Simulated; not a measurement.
Sr3Sn2O7 in space group I4/mmm (No. 139; Pearson symbol tI24) at seven volumes, r²SCAN (plane waves, PAW), shape and atoms relaxed at each. One row is withheld.

```json
[
 {"V (Å³/atom)": "12.933", "P (GPa)": "16.39", "gap on the k-mesh (eV)": "4.08"},
 {"V (Å³/atom)": "13.359", "P (GPa)": "9.99", "gap on the k-mesh (eV)": "3.69"},
 {"V (Å³/atom)": "13.785", "P (GPa)": "?", "gap on the k-mesh (eV)": "?"},
 {"V (Å³/atom)": "14.212", "P (GPa)": "0.00", "gap on the k-mesh (eV)": "2.98"},
 {"V (Å³/atom)": "14.638", "P (GPa)": "-3.85", "gap on the k-mesh (eV)": "2.67"},
 {"V (Å³/atom)": "15.064", "P (GPa)": "-7.07", "gap on the k-mesh (eV)": "2.39"},
 {"V (Å³/atom)": "15.491", "P (GPa)": "-9.76", "gap on the k-mesh (eV)": "2.13"}
]
```

Fit the shown pressures and predict the withheld one.

Third-order Birch–Murnaghan: P = (3/2)B₀(x^(7/2) − x^(5/2))[1 + (3/4)(B′ − 4)(x − 1)] with x = (V₀/V)^(2/3). Least squares on the six rows gives V₀ = 14.212 Å³/atom, B₀ = 139.1 GPa, B′ = 4.74. At V = 13.785, x = 1.0205 and P = 4.56 GPa. The run itself gave 4.57 GPa.

Do the same for the gap.

A parabola in y = ln(V/V₀) gives E_g = 2.98 + (-10.7)y + (10)y² eV; at y = -0.0305 that is 3.32 eV. The run gave 3.32 eV.

The cell is a constructed one: a structure type filled with these elements; neither database checked (COD, Materials Project) lists it. COD files the formula under space group No. 63. Whether it is the stable phase at ambient conditions was not checked. Symmetry was held in the r²SCAN relaxation; its stability against distortions is not shown here. Scalar-relativistic: spin–orbit coupling is off unless named, which matters more the heavier the elements.

Potentials: the earlier of the program's two PAW sets. The files were generated under PBE; for other functionals the program regenerates the frozen cores, and for LDA and PBEsol the local potential too.
